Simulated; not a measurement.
The slice is one period of a {100} plane through atoms; its size isn't given.

Method: r2SCAN (plane waves to 500 eV, PAW, scalar-relativistic). These are valence fields of a PAW run, semicore shells included where kept as valence: close to a nucleus they are smooth pseudo fields.

```
|9999999988664422110000001122446688999999|
|9999999977664422110000001122446677999999|
|9999998866553322111111111122335566889999|
|8888776655443322222222222222334455667788|
|6666665544332222333333333322223344556666|
|4444443333223333444444444433332233334444|
|2222222222223344555555555544332222222222|
|1111111122334455666677666655443322111111|
|0000001122334455668888886655443322110000|
|0000001122334455778899887755443322110000|
|0000001122334455668888886655443322110000|
|1111111122334455666677666655443322111111|
|2222222222223344555555555544332222222222|
|4444443333223333444444444433332233334444|
|6666665544332222333333333322223344556666|
|8888776655443322222222222222334455667788|
|9999998866553322111111111122335566889999|
|9999999977664422110000001122446677999999|
|9999999988664422110000001122446688999999|
|8899999988664422110000001122446688999999|
```
Scale: ten equal steps from -1.82 (start of '0') to 0.33 (end of '9'), in the order '0123456789'. Values: log₁₀ of the valence density in e/Å³. The map has 20 points along u (two characters each, u = 0 at the left) and 20 along v (v = 0 in the bottom row). The scale is logarithmic, as a density can span decades between atoms and voids.

```
|xxxxxx%%%%##++..          ..++##%%%%xxxx|
|xxxx%%%%%%##--              --##%%%%%%xx|
|%%%%%%%%##++..      ..      ..++##%%%%%%|
|%%%%%%##++::    ..==**==..    ::++##%%%%|
|%%####++::    ..**@@@@@@**..    ::++####|
|++++--..    ..**@@@@@@@@@@**..    ..--++|
|....      ..**@@@@@@@@@@@@@@**..      ..|
|        ..**@@@@@@xxxxxx@@@@@@**..      |
|        ==@@@@@@xxxxxxxxxx@@@@@@==      |
|      ..**@@@@@@xxxxxxxxxx@@@@@@**..    |
|        ==@@@@@@xxxxxxxxxx@@@@@@==      |
|        ..**@@@@@@xxxxxx@@@@@@**..      |
|....      ..**@@@@@@@@@@@@@@**..      ..|
|++++--..    ..**@@@@@@@@@@**..    ..--++|
|%%####++::    ..**@@@@@@**..    ::++####|
|%%%%%%##++::    ..==**==..    ::++##%%%%|
|%%%%%%%%##++..      ..      ..++##%%%%%%|
|xxxx%%%%%%##--              --##%%%%%%xx|
|xxxxxx%%%%##++..          ..++##%%%%xxxx|
|xxxxxx%%%%%%++..          ..++%%%%%%xxxx|
```
Scale: ten equal steps from 0.01 (start of ' ') to 1.00 (end of '@'), in the order ' .:-=+*#%@'. Values: electron localisation function (ELF). The map has 20 points along u (two characters each, u = 0 at the left) and 20 along v (v = 0 in the bottom row). Points within 0.5 Å of a nucleus are blanked (x), as the pseudised field means little there.

**Question.** Which relaxed crystal do these maps come from?
(A) TaN (rock salt)
(B) RbH (rock salt)
(C) LiF (rock salt)
(D) MgS (rock salt)

**Answer.** B, RbH (rock salt). Atoms on the slice: Rb at (0.00, 0.00); H at (0.50, 0.50)

All were relaxed with their symmetry unable to fall. Spin-orbit coupling is left out. TaN is run without spin polarisation. This is a high-temperature form of TaN.
